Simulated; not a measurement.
The relaxed structure here is a generated cell of Te2Mo: the first start was made by a random draw of sites in a space group, and the end was not matched to a known phase here, so it may be hypothetical. Known forms of Te2Mo include space group No. 194.

The end point of a relaxation of Te$_{2}$Mo. Space group Immm (No. 71). Level of theory: PBEsol (plane waves to 420 eV, PAW, scalar-relativistic).

```xyz
9
Lattice="-3.0655 3.5505 5.1846 3.0655 -3.5505 5.1846 3.0655 3.5505 -5.1846" Properties=species:S:1:pos:R:3 pbc="T T T"
Mo     0.0000     3.5505     0.0000
Mo     0.0000     1.2027     0.0000
Mo     0.0000     5.8984     0.0000
Te     1.5327     1.7753     2.5923
Te     1.5327    -1.7753     2.5923
Te     1.5327     1.7753    -2.5923
Te    -1.5327     1.7753     2.5923
Te     0.0000     1.8211     5.1846
Te     3.0655     1.7294     0.0000
```

```yaml
volume_per_atom: 25.08 Å³
density: 7.75 g/cm³
band_gap: no gap (metallic)
Density of states at the Fermi level: about 1.1 states/eV/atom (0.05 eV Fermi–Dirac broadening, 10×10×10 k-mesh)
shortest_distances: Mo–Mo 2.35 Å; Te–Te 3.01 Å; Mo–Te 3.07 Å
k-mesh: 10×10×10
```

Band energies at high-symmetry points (eV from the Fermi level; labels of this space group; no spin-orbit coupling), from −5 eV up to 2.7 eV:

| point | energies |
|---|---|
| Γ | -4.70 -4.16 -3.62 -3.30 -3.18 -2.48 -2.19 -1.60 -1.59 -1.54 -1.42 -1.07 -0.81 -0.75 -0.60 -0.56 -0.23 0.13 0.90 0.94 1.14 1.58 1.82 2.05 2.54 2.57 |
| X | -4.20 -4.13 -3.40 -3.32 -3.17 -3.00 -2.51 -2.28 -2.23 -1.69 -1.41 -0.87 -0.30 0.11 0.27 0.35 0.65 0.70 0.75 0.97 1.36 1.40 1.91 1.91 2.68 |
| F2 | -4.99 -4.99 -4.28 -4.15 -4.04 -3.44 -2.41 -2.23 -2.08 -1.95 -1.86 -1.72 -1.13 -0.08 0.05 0.09 0.22 0.37 0.74 0.74 0.97 1.01 1.07 1.24 2.12 2.27 |
| Σ0 | -4.99 -4.99 -4.28 -4.15 -4.04 -3.44 -2.41 -2.23 -2.08 -1.95 -1.86 -1.72 -1.13 -0.08 0.05 0.09 0.22 0.37 0.74 0.74 0.97 1.01 1.07 1.24 2.12 2.27 |
| Y0 | -4.07 -3.53 -3.28 -3.16 -3.02 -2.87 -2.64 -2.63 -2.32 -1.49 -1.39 -0.64 -0.47 -0.19 -0.07 -0.03 0.02 0.39 0.44 0.68 0.92 1.11 1.77 2.10 2.12 2.44 |
| U0 | -4.07 -3.53 -3.28 -3.16 -3.02 -2.87 -2.64 -2.63 -2.32 -1.49 -1.39 -0.64 -0.47 -0.19 -0.07 -0.03 0.02 0.39 0.44 0.68 0.92 1.11 1.77 2.10 2.12 2.44 |
| R | -4.78 -4.17 -4.09 -3.54 -3.54 -3.30 -3.25 -3.10 -2.48 -2.47 -2.39 -1.67 -1.60 -1.52 -1.00 -0.77 -0.55 -0.22 -0.13 0.20 0.32 0.97 1.16 1.50 1.74 2.16 2.39 |
| W | -4.42 -4.21 -3.72 -3.69 -3.13 -3.06 -3.03 -2.95 -2.93 -2.89 -2.56 -2.41 -2.14 -2.08 -2.05 -1.96 -1.22 -0.69 -0.32 -0.31 0.11 0.33 0.60 0.71 1.21 1.34 1.41 1.50 1.55 |

No spin polarisation in the result. A magnetic state may lie lower.

The run could not lose the symmetry of its start: the end is stationary, and may be a saddle point rather than a minimum.
